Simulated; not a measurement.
# Fields on a plane of TiS2 (CdI2 type)

```
TiS2
1.0
    3.40998     0.00000     0.00000
   -1.70499     2.95313     0.00000
    0.00000     0.00000     5.74081
Ti S
1 2
Direct
  0.00000   0.00000   0.00000
  0.33333   0.66667   0.24491
  0.66667   0.33333   0.75509
```

The slice is a (1 -1 0 0) plane (indices of the conventional cell) through the point (0.333, 0.667, 0.245) (fractional), spanned by u = [110] and v = [001] in vectors of this cell: u (3.41 Å) and v (5.74 Å, at 90° to u). It covers one period; positions are fractions (u, v).

Atoms on it: S at (0.00, 0.00). Other atoms lie within 1 Å of the plane.

Calculation: r2SCAN+rVV10 (plane waves to 500 eV, PAW, scalar-relativistic). k mesh 16×16×8. Inside the PAW spheres the values are not all-electron values, and peaks at nuclei hang on which shells count as valence. The relaxation of TiS2 began in P3m1 and ended in this group. TiS2 is run without spin polarisation. TiS2 was relaxed with its symmetry unable to fall.

```
|00001122221111111111111111111122221100|
|11112222221111222222222222111122222211|
|11111111111122223333333322221111111111|
|00001111111122334455554433221111111100|
|00000000111122446677776644221111000000|
|00000000112233557799997755332211000000|
|00000011112244668899998866442211110000|
|00000011223344556677776655443322110000|
|00001111223344444433334444443322111100|
|00001111223333332211112233333322111100|
|00001111222222221111111122222222111100|
|00000011112222222211112222222211110000|
|00000000111122222222222222221111000000|
|00000000001111222222222222111100000000|
|00000000000011112222222211110000000000|
|00000000000000111122221111000000000000|
|00000000000000111111111111000000000000|
|00000000000000001111111100000000000000|
|00000000000000001111111100000000000000|
|00000000000000000000000000000000000000|
|00000000000000000000000000000000000000|
|00000000000000000000000000000000000000|
|00000000000000000000000000000000000000|
|11110000000000000000000000000000000011|
|11111111000000000000000000000000111111|
|33332211110000000000000000000011112233|
|55554422110000000000000000000011224455|
|88775533221100000000000000001122335577|
|99996644221100000000000000001122446699|
|77775544221100000000000000001122445577|
|22333333221111000000000000111122333333|
|00001122221111111111111111111122221100|
```
Scale: ten equal steps from 0.000 (start of '0') to 0.094 (end of '9'), in the order '0123456789'. Values: density of the lowest conduction band (whole band as if filled, smooth part) in e/Å³. The map has 19 points along u (two characters each, u = 0 at the left) and 32 along v (v = 0 in the bottom row). 

```
|.:---:.      .:---:|
|====-:.      .:-===|
|*++=:..      ..:=++|
|++=-:..      ..:-=+|
|=--:..        ..:--|
|:::..          ..::|
|....            ...|
|                   |
|                   |
|         ..        |
|        ....       |
|       ......      |
|       ......      |
|      ........     |
|      ........     |
|      ........     |
|       ......      |
|       ......      |
|        ....       |
|         ..        |
|                   |
|                   |
|                   |
|                   |
|...              ..|
|-::..          ..::|
|++=:..        ..:=+|
|%#*=:.        .:=*#|
|@@#+-:.      .:-+#@|
|%##+-:.      .:-+##|
|--==-:.      .:-==-|
| .:--:.      .:--:.|
```
Scale: ten equal steps from 0.001 (start of ' ') to 0.308 (end of '@'), in the order ' .:-=+*#%@'. Values: density of the highest valence band (whole band, smooth part) in e/Å³. The map has 19 points along u (one character each, u = 0 at the left) and 32 along v (v = 0 in the bottom row).
